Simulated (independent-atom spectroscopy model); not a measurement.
Calculated thin-foil intensities (RBEB ionisation, xraylib yields and rates) for an ideal detector. Only a fixed set of main lines is modelled (Kα, Kβ; from Sc Lℓ, Lη, Lα, Lβ1-4,6,15, Lγ1-3; from Gd Mα and Mβ, which are rough), and Siegbahn partners within 80 eV are merged at their weighted mean. Lines under 0.5 % are left out. Conditions: 100 keV beam, spectrum up to 20 keV.

Task: Every element of the compound shows at least one peak. Which elements are present, and in what ratio?

```
energy (keV)  relative intensity
       0.183                60.0
       2.253                 3.8
       2.382                 1.1
       2.558               100.0
       2.683                36.1
       2.755                 8.2
       2.763                0.68
       2.836                 5.5
       2.965                 2.0
       3.181                 1.4
       4.289                 3.2
       4.730                 1.0
       4.838                83.0
       5.263                36.4
       5.276                 5.5
       5.363                 8.4
       5.434                0.74
       5.613                13.4
       6.054                 6.0
       6.335                 3.3
      19.150                10.3
      19.279                19.5
```

In this model the signal per atom, relative to the largest, is 0.300 for the peak at 0.183, 1.00 for the peak at 2.558, 0.830 for the peak at 4.838.

Result: CeB₂Ru. Assignments: 0.183 B Kα1,2, 2.253 Ru Lℓ, 2.382 Ru Lη, 2.558 Ru Lα1,2, 2.683 Ru Lβ1, 2.755 Ru Lβ3,4, 2.763 Ru Lβ6, 2.836 Ru Lβ2,15, 2.965 Ru Lγ1, 3.181 Ru Lγ2,3, 4.289 Ce Lℓ, 4.730 Ce Lη, 4.838 Ce Lα1,2, 5.263 Ce Lβ1, 5.276 Ce Lβ4, 5.363 Ce Lβ3, 5.434 Ce Lβ6, 5.613 Ce Lβ2,15, 6.054 Ce Lγ1, 6.335 Ce Lγ2,3, 19.150 Ru Kα2, 19.279 Ru Kα1. Intensity over signal per atom gives B 60.0/0.300 ≈ 200, Ru 100.0/1.00 ≈ 100, Ce 83.0/0.830 ≈ 100, in the ratio 2 : 1 : 1.
